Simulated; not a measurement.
FeP2 (Pnnm) from a database structure, relaxed with r2SCAN, was run under altered settings. All numbers are computed, without spin polarisation but where a row says otherwise.

```xyz
6
Lattice="4.9285 0.0000 0.0000 0.0000 5.6334 0.0000 0.0000 0.0000 2.7171" Properties=species:S:1:pos:R:3 pbc="T T T"
Fe    2.4643    2.8167    1.3586
Fe    0.0000    0.0000    0.0000
P     1.6199    4.8967    1.3586
P     3.3086    0.7367    1.3586
P     0.8444    2.0800    0.0000
P     4.0842    3.5534    0.0000
```

The base run's other keys:
```yaml
kpoints:
  mp_grid: { grid: [4, 4, 6] }
hamiltonian:
  xc: pbe
scf:
  occupations: { method: fixed }
  n_extra_bands: 5
```

It takes 7 iterations with 1487 plane waves at 420 eV and 36 k points, and leaves a mean stress of +2.20 GPa. The gap over this mesh is 0.457 eV. It ran on 4 threads of Intel(R) Xeon(R) Processor @ 2.50GHz (Skylake/Cascade Lake) (shared host).

Outcomes, with energy and stress as changes against the base:
```tsv
setting	outcome	ΔF (meV/atom)	Δ mean stress (GPa)	gap on the mesh (eV)	iterations	wall time
kpoints.mp_grid.grid: [3, 3, 3]	converged	-53	-0.13	0.459	7	1.5 s
scf.occupations: gaussian 0.2	converged	-0.1	+0.01	0.459	6	3.6 s
scf.occupations: cold 0.001	converged	0.0	0.00	0.457	6	3.8 s
basis.xc_grid: 1	converged	0.0	0.00	0.457	7	4.2 s
hamiltonian.xc: pbesol	converged	–	-6.29	0.417	7	4 s
scf.occupations: methfessel_paxton 0.001	converged	0.0	0.00	0.457	6	3.6 s
basis.ecutwfc: 900	converged	-1.6	0.00	0.458	7	11 s
scf.occupations: methfessel_paxton 0.5	converged	+9.3	-0.26	–	6	3.6 s
scf.mixing.ndim: 2	converged	0.0	0.00	0.457	8	4.1 s
scf.occupations: cold 0.5	converged	+24	-0.39	–	6	3.5 s
basis.ecutwfc: 300	converged, warned	+191	+1.12	0.441	8	3 s
scf.max_iter: 2	not converged	–	–	–	2	2.7 s
```
A dash marks a value that wasn't obtained or can't be compared. Stress is positive in compression. The base took 5 s.

- kpoints.mp_grid.grid: [3, 3, 3]. The free energy moves by -53 meV an atom, the mean stress by -0.13 GPa (single components by up to 1.6) and the gap on the mesh by +0.002 eV (to 0.459). The mesh is too coarse.
- hamiltonian.xc: pbesol. The mean stress moves by -6.29 GPa and the gap on the mesh by -0.040 eV (to 0.417). It's another functional on the same cell, so totals aren't comparable.
- scf.occupations: cold 0.5. The term −TS is +47 meV an atom, of a sign that arises since this scheme's broadening is partly negative. A width of 0.5 eV moves electrons across a gap of 0.46 eV: this is no longer the ground state.
- basis.ecutwfc: 300. 873 plane waves in place of 1487. The free energy moves by +191 meV an atom, the mean stress by +1.12 GPa and the gap on the mesh by -0.017 eV (to 0.441). The basis is too small: these are errors of the cutoff. Warned: cutoff below recommended.
- scf.max_iter: 2. The run did not converge. It stopped after 2 iterations; the base needs 7. Nothing that it printed is a property of the solid. Error: did not converge after 2 iterations: dr2 = 8.21e-3 (threshold 1.00e-7), under the density mixer `msr1`, which `scf.mixing.algorithm: auto` chose by the deck's other keys (type `scf.mixing.algorithm: msr1` to keep it) […]

Within 1 meV an atom, 0.1 GPa and 0.005 eV of the base stay: scf.occupations: gaussian 0.2; scf.occupations: cold 0.001; basis.xc_grid: 1; scf.occupations: methfessel_paxton 0.001; scf.mixing.ndim: 2.
